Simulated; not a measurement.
Given:

MgTiNO:
```
MgTiNO
1.0
    2.97835     0.00000     0.00000
    0.00000     2.97835     0.00000
    0.00000     0.00000     8.72275
Ti N Mg O
2 2 2 2
Direct
  0.50000   0.00000   0.88529
  0.00000   0.50000   0.11471
  0.00000   0.50000   0.87358
  0.50000   0.00000   0.12642
  0.50000   0.00000   0.37648
  0.00000   0.50000   0.62352
  0.00000   0.50000   0.37748
  0.50000   0.00000   0.62252
```

This is the PBE-relaxed structure.

Problem. All from the unnamed program at the PBE level (PAW), unless another level is named. Predict the electronic character.

Solution. metallic (no gap).

Problem. Next, the formation energy from the elements (no fitted shifts)?

Solution. -2.12 eV/atom.

Problem. What about the density of states at the Fermi level?

Solution. 0.23 states/eV per atom (mean over ±0.08 eV).

Space group P4/nmm. The start of the workflow was typed in or built on a structure type; neither database checked (COD, Materials Project) lists it. Its standing as an ambient phase is unchecked. The cell was relaxed with PBE under the symmetry of its start; whether a distortion lowers the energy is not shown. The workflow began spin-polarised and lost its moments. The compound may be a true metal, but semilocal functionals without U, or a wrong spin order, can also close a gap. The references are the lowest solids computed at this level, not always the standard phases (solids in place of the gases).

Potentials: the earlier of the program's two PAW sets.
